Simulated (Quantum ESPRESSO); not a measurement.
Field gradients of Rb₂SnF₆ from PBE PAW (JTH datasets; density from pw.x of a modified build of Quantum ESPRESSO, gradients reconstructed from it by a script). The input of pw.x:

```
&CONTROL
  calculation = 'scf'
  prefix = 'x'
  pseudo_dir = './pseudo'
  outdir = './out'
  tprnfor = .true.
/
&SYSTEM
  ibrav = 0
  nat = 9
  ntyp = 3
  ecutwfc = 45
  ecutrho = 180
  occupations = 'fixed'
  nbnd = 41
/
&ELECTRONS
  conv_thr = 1e-11
/
ATOMIC_SPECIES
Rb 85.468 Rb.GGA_PBE-JTH.UPF
Sn 118.710 Sn.GGA_PBE-JTH.UPF
F 18.998 F.GGA_PBE-JTH.UPF
CELL_PARAMETERS angstrom
    0.000000000000     4.353030000000     4.353030000000
    4.353030000000     0.000000000000     4.353030000000
    4.353030000000     4.353030000000     0.000000000000
ATOMIC_POSITIONS crystal
Rb     0.250000000000     0.250000000000     0.250000000000
Rb     0.750000000000     0.750000000000     0.750000000000
Sn     0.000000000000     0.000000000000     0.000000000000
F      0.772860000000     0.227140000000     0.227140000000
F      0.227140000000     0.772860000000     0.772860000000
F      0.227140000000     0.772860000000     0.227140000000
F      0.772860000000     0.227140000000     0.772860000000
F      0.227140000000     0.227140000000     0.772860000000
F      0.772860000000     0.772860000000     0.227140000000
K_POINTS automatic
5 5 5 0 0 0
```
The geometry is a computed Materials Project entry, not a measured one. It is Rb2SnF6 in Fm-3m; whether this form has been observed was not checked. Stability against distortions was not tested. Forces on the atoms reach 0.27 eV/Å at this level.

Vzz is the sum of three terms, each taken along its main axis: the smooth valence density, the ions (nucleus and frozen core) with the augmentation charges of all other spheres, and the all-electron minus smooth density in the atom's own sphere. The split hangs on the datasets.  Cores are frozen. Against all-electron runs on small test molecules, this scheme's |Vzz| missed by −6 to +4 % (−29 % in KF) on F.

```tsv
site	smooth valence density	ions and other spheres	own sphere	Vzz (a.u.)
F (atoms 4, 5, 6, 7, 8, 9)	-0.045	0.236	(withheld)	(withheld)
```

Task: Complete the blanks.

Result: 
- F (atoms 4, 5, 6, 7, 8, 9), own sphere: 0.865
- F (atoms 4, 5, 6, 7, 8, 9), Vzz (a.u.): 1.057
